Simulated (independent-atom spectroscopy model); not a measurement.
Electron backscattering and penetration of Yb₂CdS₄

Material: Yb₂CdS₄, density 5.743 g/cm³ (from a cell in the Crystallography Open Database). Simulated by single-scattering Monte Carlo in a thick homogeneous target (6000 tracks per energy, so values carry statistical noise): Dirac partial-wave elastic cross sections of free atoms and continuous slowing down by the Joy-Luo formula, without straggling or secondary electrons. Tracks are followed down to 3 % of the beam energy or 100 eV, whichever is larger.

Beam tilt 30° from the normal.

| beam (keV) | backscatter coefficient | mean exit energy / beam energy | depth holding 99 % of tracks (nm) | median deposition depth (nm) | radius holding 90 % of exits (nm) |
| --- | --- | --- | --- | --- | --- |
| 3 | 0.39 | 0.72 | 92 | 26 | 46 |
| 5 | 0.40 | 0.73 | 190 | 53 | 100 |
| 30 | 0.44 | 0.76 | 3100 | 870 | 1700 |

Run: 1.0 s of CPU time on 1 thread of Intel(R) Xeon(R) Processor @ 2.60GHz (shared host), peak memory 0.87 GiB.
